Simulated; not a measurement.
**Polymorphs of AcSe**

Computed with an electronic-structure code (plane waves, PAW, 600 eV cutoff): PBE, scalar-relativistic, spin polarisation where moments were expected, Gaussian smearing of 0.05 eV.

7 relaxed cells of AcSe are compared, each from another structure type and at zero pressure. Energies are at 0 K and, with meshes that differ between cells, good to about 5 meV/atom.

```csv
start,final group,ΔE (meV/atom),V (Å³/atom),gap (eV),B0 (GPa),unlike neighbours of Ac,their mean distance (Å)
rocksalt,Fm-3m,0,31.49,metal,63,6,3.16
antiNiAs,P6_3/mmc,37,31.93,metal,59,6,3.17
NiAs-type,P6_3/mmc,150,32.30,metal,57,6,3.20
CsCl-type,Pm-3m,233,28.48,metal,62,8,3.33
PtS-type,P4_2/mmc,421,43.25,metal,35,4,3.06
zincblende,F-43m,478,43.33,metal,39,4,3.04
PbO-type¶,P4/nmm,560,46.87,metal,–,4,3.04
```

Unlike neighbours are counted within 20 % of the shortest unlike distance from the first Ac site.

The lowest is the rocksalt start (final group Fm-3m), 37 meV/atom under the antiNiAs start (final group P6_3/mmc); for scale, kT at 300 K is 26 meV. The bonds lengthen as the coordination of Ac rises (3.05 Å with 4 neighbours, a mean of 2 cells, 3.18 Å with 6 neighbours, a mean of 3 cells, 3.33 Å with 8 neighbours; cells marked ¶ left out), since the same electrons are shared among more bonds, and yet the volume falls (43.3, 31.9, 28.5 Å³/atom), because higher coordination packs the atoms more densely.

The candidates were built on structure types; other structures may lie lower still. ¶ A cell of separate layers, chains or molecules: without a dispersion correction their spacing is ill-determined, and with it the volume and the energy against dense forms. Spin–orbit coupling is left out, which matters for the heaviest elements here.

All runs used the PAW datasets of the set soft_2.

Wall-clock times, where recorded: PBE single point (28 runs, 2 to 4 atoms), 2.2 s to 3.2 min each; PBE fixed-volume relaxation (21 runs, 4 atoms), 31 s to 2 min each. They ran on 2 threads of various Arm Neoverse and Intel Xeon processors (where recorded). Launch command of the longest: `dft run input.yaml --threads 2 --pin off --max-ram 3072MiB --backend cpu --events-out ev --progress --plain --runs-dir out`. Each time covers all that its run computed. Some hosts were shared, and the program was a development build.
